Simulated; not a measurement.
Input and command of a plane-wave DFT calculation:

```yaml
crystal:
  lattice:
    - [2.9445563625, 0.0, 0.0]
    - [0.0, 2.9445563625, 0.0]
    - [0.0, 0.0, 4.3715365198]
  atoms:
    - { symbol: Ti, position: [0.5, 0.0, 0.4804298652] }
    - { symbol: Ti, position: [0.0, 0.5, 0.0195701348] }
    - { symbol: H, position: [0.0, 0.0, 0.75] }
basis:
  ecutwfc: 500
kpoints:
  mp_grid: { grid: [12, 12, 8] }
hamiltonian:
  xc: r2scan
scf:
  occupations: { method: gaussian, width: 0.1 }
output:
  forces: true
  stress: true
  eigenvalues: true
relax:
  adjacent_minimum: "off"
  f_tol: 0.025
  max_steps: 70
  cell: { stress_tol: 0.12 }
```

```bash
dft run input.yaml --threads 2 --pin off --max-ram 5120MiB --backend cpu --events-out ev --progress --plain --runs-dir out
```

Processor: Arm Neoverse V1, 2 threads, on a host shared with other jobs.

**Question.** Estimate time, memory and problem size.

**Answer.** About 21 s on 2 threads of Arm Neoverse V1, with other jobs on the host, peak memory 0.5 GiB. It solves 17 bands at 140 k points (the mesh reduced by the symmetry that the task leaves, which can be less than the crystal's) with about 951 plane waves (on the last cell), in 12 SCF iterations over 2 ionic steps.
